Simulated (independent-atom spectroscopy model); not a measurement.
# X-ray reflectivity of Ta / InP

Model calculation of the specular X-ray reflectivity by Parratt recursion with Névot-Croce roughness and Henke factors; no beam divergence or background; θ is the grazing angle of incidence, not 2θ. Photon energy 8047.8 eV; layers from the top.

```tsv
layer	density (g/cm³)	thickness (nm)	roughness of its top (nm)
Ta	15.26	6.98	0.85
InP	4.81	substrate	0.99
```

(θ (°), log₁₀ R): (0.100, -0.02), (0.150, -0.03), (0.200, -0.04), (0.250, -0.05), (0.300, -0.07), (0.350, -0.12), (0.400, -0.19), (0.450, -0.29), (0.500, -0.44), (0.550, -0.65), (0.600, -0.93), (0.650, -1.30), (0.700, -1.77), (0.750, -2.35), (0.800, -2.84), (0.850, -2.75), (0.900, -2.59), (0.950, -2.55), (1.000, -2.59), (1.050, -2.71), (1.100, -2.88), (1.150, -3.12), (1.200, -3.41), (1.250, -3.75), (1.300, -4.14), (1.350, -4.42), (1.400, -4.48), (1.450, -4.43), (1.500, -4.41), (1.550, -4.45), (1.600, -4.54), (1.650, -4.69), (1.700, -4.87), (1.750, -5.10), (1.800, -5.36), (1.850, -5.65), (1.900, -5.93), (1.950, -6.15), (2.000, -6.28), (2.050, -6.36), (2.100, -6.44), (2.150, -6.54), (2.200, -6.67), (2.250, -6.83), (2.300, -7.03), (2.350, -7.25), (2.400, -7.49), (2.450, -7.74), (2.500, -7.99), (2.550, -8.21)

The reflectivity stays below one half from 0.5° on. Away from its ends the grid shows 2 minima deeper than 0.02 in log₁₀ R, and log₁₀ R is -8.2 at 2.55°.
